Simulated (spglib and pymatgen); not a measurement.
## Rb2PdF6 in Fm-3m

Space group Fm-3m (No. 225); a = 8.488 Å, b = 8.488 Å, c = 8.488 Å, α = 90.00°, β = 90.00°, γ = 90.00°

| atom | site | symmetry | x | y | z |
|---|---|---|---|---|---|
| Rb | 8c | -43m | 0.2500 | 0.2500 | 0.2500 |
| Pd | 4a | m-3m | 0.0000 | 0.0000 | 0.0000 |
| F | 24e | 4m.m | 0.0000 | 0.0000 | 0.2265 |

Expand the sites to the full conventional cell.

36 atoms, in fractional coordinates:

```json
[
 {"atom": "Rb", "x": "0.2500", "y": "0.2500", "z": "0.2500"},
 {"atom": "Rb", "x": "0.2500", "y": "0.2500", "z": "0.7500"},
 {"atom": "Rb", "x": "0.2500", "y": "0.7500", "z": "0.2500"},
 {"atom": "Rb", "x": "0.2500", "y": "0.7500", "z": "0.7500"},
 {"atom": "Rb", "x": "0.7500", "y": "0.2500", "z": "0.2500"},
 {"atom": "Rb", "x": "0.7500", "y": "0.2500", "z": "0.7500"},
 {"atom": "Rb", "x": "0.7500", "y": "0.7500", "z": "0.2500"},
 {"atom": "Rb", "x": "0.7500", "y": "0.7500", "z": "0.7500"},
 {"atom": "Pd", "x": "0.0000", "y": "0.0000", "z": "0.0000"},
 {"atom": "Pd", "x": "0.0000", "y": "0.5000", "z": "0.5000"},
 {"atom": "Pd", "x": "0.5000", "y": "0.0000", "z": "0.5000"},
 {"atom": "Pd", "x": "0.5000", "y": "0.5000", "z": "0.0000"},
 {"atom": "F", "x": "0.0000", "y": "0.0000", "z": "0.2265"},
 {"atom": "F", "x": "0.0000", "y": "0.0000", "z": "0.7735"},
 {"atom": "F", "x": "0.0000", "y": "0.2265", "z": "0.0000"},
 {"atom": "F", "x": "0.0000", "y": "0.2735", "z": "0.5000"},
 {"atom": "F", "x": "0.0000", "y": "0.5000", "z": "0.2735"},
 {"atom": "F", "x": "0.0000", "y": "0.5000", "z": "0.7265"},
 {"atom": "F", "x": "0.0000", "y": "0.7265", "z": "0.5000"},
 {"atom": "F", "x": "0.0000", "y": "0.7735", "z": "0.0000"},
 {"atom": "F", "x": "0.2265", "y": "0.0000", "z": "0.0000"},
 {"atom": "F", "x": "0.2265", "y": "0.5000", "z": "0.5000"},
 {"atom": "F", "x": "0.2735", "y": "0.0000", "z": "0.5000"},
 {"atom": "F", "x": "0.2735", "y": "0.5000", "z": "0.0000"},
 {"atom": "F", "x": "0.5000", "y": "0.0000", "z": "0.2735"},
 {"atom": "F", "x": "0.5000", "y": "0.0000", "z": "0.7265"},
 {"atom": "F", "x": "0.5000", "y": "0.2265", "z": "0.5000"},
 {"atom": "F", "x": "0.5000", "y": "0.2735", "z": "0.0000"},
 {"atom": "F", "x": "0.5000", "y": "0.5000", "z": "0.2265"},
 {"atom": "F", "x": "0.5000", "y": "0.5000", "z": "0.7735"},
 {"atom": "F", "x": "0.5000", "y": "0.7265", "z": "0.0000"},
 {"atom": "F", "x": "0.5000", "y": "0.7735", "z": "0.5000"},
 {"atom": "F", "x": "0.7265", "y": "0.0000", "z": "0.5000"},
 {"atom": "F", "x": "0.7265", "y": "0.5000", "z": "0.0000"},
 {"atom": "F", "x": "0.7735", "y": "0.0000", "z": "0.0000"},
 {"atom": "F", "x": "0.7735", "y": "0.5000", "z": "0.5000"}
]
```

Structure: Materials Project mp-14088, relaxed with DFT. (spglib and pymatgen; tolerance 0.01 Å.)
